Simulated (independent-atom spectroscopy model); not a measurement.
## ScHg₃: microprobe k-ratios

Material: ScHg₃, density 12.84 g/cm³ (from a cell in the Crystallography Open Database). k-ratios are calculated against notional pure-element standards by Monte Carlo with 8000 tracks; absorption is included, secondary fluorescence is not, and H to Be give no line.

Beam 10 keV at normal incidence, take-off angle 52.5°.

| line | mass share (%) | k-ratio | k / mass fraction | escaping fraction | mean depth (nm) |
| --- | --- | --- | --- | --- | --- |
| Sc Kα | 7.0 | 0.0884 | 1.27 | 0.90 | 61 |
| Hg Mα | 93.0 | 0.906 | 0.97 | 0.90 | 74 |

Run: 0.28 s of CPU time on 1 thread of Intel(R) Xeon(R) Processor @ 2.60GHz (shared host), peak memory 0.87 GiB. The time includes the standards where they had not yet been cached.
